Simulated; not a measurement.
Consider the following.

FeBiO₃:
```cif
data_Bi2Fe2O6
_chemical_formula_sum 'Bi2 Fe2 O6'
_space_group_name_H-M_alt 'P 1'
_space_group_IT_number 1
_cell_length_a 5.63570
_cell_length_b 5.63570
_cell_length_c 5.80936
_cell_angle_alpha 58.975
_cell_angle_beta 121.025
_cell_angle_gamma 115.700
loop_
_space_group_symop_operation_xyz
  'x, y, z'
loop_
_atom_site_label
_atom_site_type_symbol
_atom_site_fract_x
_atom_site_fract_y
_atom_site_fract_z
_atom_site_occupancy
Bi1 Bi 0.88177 0.38177 0.24602 1
Fe1 Fe 0.19972 0.19972 0.00000 1
O1 O 0.04411 0.97755 0.76997 1
O2 O 0.97755 0.04411 0.23003 1
O3 O 0.02046 0.52047 0.69157 1
Bi2 Bi 0.38177 0.88177 0.75398 1
Fe2 Fe 0.69972 0.69972 0.50000 1
O4 O 0.47755 0.54410 0.20341 1
O5 O 0.54410 0.47755 0.79659 1
O6 O 0.52047 0.02046 0.30843 1
```
The run is spin-polarised.

This is the PBE-relaxed structure.

All from DFT-PBE with PAW potentials, unless another level is named. Give the magnetic order.

antiferromagnetic.

Space group Ima2. The start of the workflow was typed in or built on a structure type; neither database checked (COD, Materials Project) lists it. It is not the phase usual at ambient conditions (space group No. 161). The cell was relaxed with PBE under the symmetry of its start, as lowered by the spin order; its stability against distortions is not shown here. Spin order of the final state: antiferromagnetic, chosen from 3 collinear starts compared on coarse meshes (ties went to the first, and starts can fall back to one state), not a proven ground state. No Hubbard U is applied. Spin–orbit coupling is left out wherever it is not named.

Potentials: the later of the program's two PAW sets.
